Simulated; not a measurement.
BaCu2S2:
Space group I4/mmm (No. 139); a = 3.913 Å, b = 3.913 Å, c = 12.640 Å, α = 90.00°, β = 90.00°, γ = 90.00°

| atom | site | symmetry | x | y | z |
|---|---|---|---|---|---|
| Ba | 2a | 4/mmm | 0.0000 | 0.0000 | 0.0000 |
| Cu | 4d | -4m2 | 0.0000 | 0.5000 | 0.2500 |
| S | 4e | 4mm | 0.0000 | 0.0000 | 0.3609 |
(The calculation used a cell of 5 atoms; values per cell refer to that cell.)

Relaxed at zero pressure with the unnamed program at the PBE level (PAW).

Q: The volume is raised by 3 % and shape and atoms relax at that volume. What pressure results, and how do the axes share the change?

A: -1.8 GPa; a 1.0 %, b 1.0 %, c 1.0 %; the energy rises by 3 meV/atom.

Q: The gap sampled on the k-mesh is 0.58 eV before. And after?

A: 0.63 eV.

Q: Give the new structure.

A: 
Space group I4/mmm (No. 139); a = 3.951 Å, b = 3.951 Å, c = 12.769 Å, α = 90.00°, β = 90.00°, γ = 90.00°

| atom | site | symmetry | x | y | z |
|---|---|---|---|---|---|
| Ba | 2a | 4/mmm | 0.0000 | 0.0000 | 0.0000 |
| Cu | 4d | -4m2 | 0.0000 | 0.5000 | 0.2500 |
| S | 4e | 4mm | 0.0000 | 0.0000 | 0.3599 |

The phase is kept; no other phase was compared at this pressure.

The workflow started from a Materials Project entry (that database holds measured and hypothetical structures alike); the Crystallography Open Database copy checked does not list it. COD files the formula under space group No. 33, 62, so this cell is another polymorph or a model. Its standing as an ambient phase is unchecked. Symmetry was held in the PBE relaxation; its stability against distortions is not shown here. The run is not spin-polarised. Spin–orbit coupling is left out wherever it is not named.

Potentials: the later of the program's two PAW sets.
